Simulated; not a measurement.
**How far is this SnTe3 from the hull?**

Level of theory: DFT PBE, scalar-relativistic, plane waves, PAW. All cells share a 420 eV cutoff and Γ-centred k meshes spaced about 0.3 Å⁻¹ or finer (0.25 for metals, 2π included). No spin polarisation.

Energies over the elements count from the elements' standard structures at the same level, with no fitted energy shifts. The references include grey tin.

These are static total energies at zero pressure. Spin–orbit coupling, which can matter for Te, is left out. The reference form of Te is held partly by dispersion forces, which this level lacks.

The competitors are the elements and 3 reference phases of this chemical system (from databases or known types: Sn3Te, SnTe, SnTe3), relaxed at the same level; other known phases may be missing.

The candidate was reached from: a cell proposed by chemical analogy.

```cif
data_structure
_symmetry_space_group_name_H-M 'P4/mmm'
_symmetry_Int_Tables_number 123
_cell_length_a 4.4910
_cell_length_b 4.4910
_cell_length_c 6.5244
_cell_angle_alpha 90.000
_cell_angle_beta 90.000
_cell_angle_gamma 90.000
_cell_volume 131.59
loop_
_atom_site_label
_atom_site_type_symbol
_atom_site_symmetry_multiplicity
_atom_site_Wyckoff_symbol
_atom_site_fract_x
_atom_site_fract_y
_atom_site_fract_z
_atom_site_occupancy
Sn1 Sn 1 a 0.00000 0.00000 0.00000 1
Te1 Te 1 c 0.50000 0.50000 0.00000 1
Te2 Te 1 d 0.50000 0.50000 0.50000 1
Te3 Te 1 b 0.00000 0.00000 0.50000 1
```

Q: Is it stable, and against what?

A: Not stable. Its formation energy is -0.097 eV/atom. The lowest competing mixture at this composition is this:

| phase | space group | source | share of atoms | ΔE_f (eV/atom) |
| --- | --- | --- | --- | --- |
| Te | - | element | 0.5000 | 0.000 |
| SnTe | Fm-3m (No. 225) | Materials Project | 0.5000 | -0.288 |

The mixture lies at -0.144 eV/atom, and the candidate lies 47 meV/atom above it. The candidate matches no cell in the subsets of the Crystallography Open Database and the Materials Project at hand. That margin is within the range where metastable phases are often made. Phonons aren't part of this comparison.
